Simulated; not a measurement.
## Stress against strain in Pd

```
CELL_PARAMETERS angstrom
0.00000 1.94490 1.94490
1.94490 0.00000 1.94490
1.94490 1.94490 0.00000
ATOMIC_POSITIONS crystal
Pd 0.00000 0.00000 0.00000
```

Conventional cell: a = 3.890 Å, b = 3.890 Å, c = 3.890 Å, α = 90.00°, β = 90.00°, γ = 90.00°. Around Pd (atom 1) lie 12 Pd at 2.75 Å.

The cell comes from COD entry 9008478, which wasn't checked; take it as a given geometry.

Spin polarisation is left out, and whether a magnetic state lies lower isn't shown here.

Level of theory: DFT, LDA, all-electron LAPW, scalar-relativistic.

Numerical set-up: a Γ-centred 18×18×18 k mesh, Fermi–Dirac smearing of 0.05 eV, basis error target 0.25 meV/atom, no spin polarisation.

The strain is applied along the Cartesian axes of the cell as listed (the other components stay zero). Fractional coordinates are held (clamped ions).

σ is the change of stress from the unstrained cell, whose pressure is -8.05 GPa (positive in compression); in σ tension is positive, so slopes are stress–strain coefficients at that pressure. In a metal the k mesh adds noise.

Only quantities that a quadratic follows smoothly over the whole series are listed; rougher ones are left out.

| εxx = εyy | σzz (GPa) | σxx (GPa) |
| --- | --- | --- |
| -0.0300 | -11.62 | -14.21 |
| -0.0200 | -7.31 | -8.85 |
| 0.0000 | 0.00 | 0.00 |
| 0.0100 | 3.08 | 3.61 |
| 0.0200 | 5.82 | 6.76 |
| 0.0300 | 8.27 | 9.49 |

Fit the series and read off the stiffness at zero strain.

Least-squares fits y = p0 + p1 x + p2 x² to the rows give σzz (GPa): p1 = 330, p2 = -1800; σxx (GPa): p1 = 393, p2 = -2600. So 2 C12 = 330 GPa and C11 + C12 = 393 GPa.

One run, at εxx = εyy = -0.0100, is withheld. Predict its row.

The fits give -3.50, -4.21; the run gave -3.45, -4.14.

Cost: 7 timed runs behind this needed 28 to 84 s of wall time each (median 78 s), on one thread of Arm Neoverse N1 or Arm Neoverse V1. Launch command: `dft run input.yaml --threads 1 --pin off --max-ram 3072MiB --backend cpu --events-out ev --progress --plain --runs-dir out`. The hosts were shared, and the program was a development build.
